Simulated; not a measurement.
**Ba2PCl: what symmetry allows forces and stress to be**

```
Ba P Cl
1.0
     2.60337    1.50305    8.14704
    -1.92626    1.43085    7.95267
     0.27603   -2.38363    7.95268
Ba P Cl
2 1 1
Cartesian
  0.4091 0.1882 5.5995
  0.5856 0.2901 18.4529
  0.4734 0.2806 12.0262
  -0.0384 0.0666 0.0000
```

Method: DFT PBE, scalar-relativistic, plane waves, PAW.

Plane waves to 420 eV, a k mesh through Γ of 9×9×9 on the computed 4-atom cell and Gaussian smearing (0.02 eV); no spin polarisation.

This distorted cell has space group C2, with 2 operations.

Task: Without a calculation: in which directions can each atom feel a force?

Result: A force must be left unchanged by every operation that keeps its atom in place, so it lies in the space that those operations leave fixed. Atoms that the group maps onto each other feel forces of one size.
```
atom site symmetry operations at the site equivalent to atom allowed force (Cartesian)
 Ba1              1                       1                   1              any direction
 Ba2              1                       1                   1              any direction
  P3              2                       2                   3  along (-0.50, 0.87, 0.00)
 Cl4              2                       2                   4  along (-0.50, 0.87, 0.00)
```

That leaves 5 independent force components of 12, tied by 1 condition that the forces sum to zero, so 4 remain. A relaxation in this cell that keeps the symmetry moves the atoms in these directions alone.

Task: And the stress tensor?

Result: It must be invariant under the point group, which leaves 4 independent components. Linear relations between components hold in this frame.

Task: Do the computed values obey this?

Result: Yes. Forces (eV/Å):
```
Ba1 -1.148 -0.393  2.014
Ba2  0.915  0.797 -2.014
P3   0.217 -0.376  0.000
Cl4  0.016 -0.028  0.000
```

Stress (GPa, compression positive, xx yy zz yz xz xy): 3.81 7.24 4.25 -2.35 -4.08 -2.96. The program imposes the same operations on density, forces and stress, so this confirms the analysis and is no independent test of the calculation.

Timing: the PBE single point behind this (4 atoms in its input) took 2.4 min of wall time on one thread (processor not recorded). Launch command: `dft run input.yaml --threads 1 --pin off --max-ram 1331MiB --backend cpu --events-out ev --progress --plain --runs-dir out`. The program was a development build.
